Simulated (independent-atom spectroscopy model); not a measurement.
Na₂LiIrF₆: electron backscattering and penetration

Material: Na₂LiIrF₆, density 4.642 g/cm³ (from a DFT-relaxed cell). Monte Carlo simulation with 6000 electron tracks, free-atom Dirac elastic cross sections and the Joy-Luo stopping power; no straggling, secondaries or channelling.

Beam tilt 70° from the normal.

| beam (keV) | backscatter coefficient | mean exit energy / beam energy | depth holding 99 % of tracks (nm) | median deposition depth (nm) | radius holding 90 % of exits (nm) |
| --- | --- | --- | --- | --- | --- |
| 2 | 0.52 | 0.73 | 48 | 9.2 | 34 |
| 3 | 0.54 | 0.74 | 87 | 17 | 59 |
| 10 | 0.57 | 0.79 | 580 | 130 | 360 |

Run: 0.24 s of CPU time on 1 thread of Intel(R) Xeon(R) Processor @ 2.60GHz (shared host), peak memory 0.87 GiB.
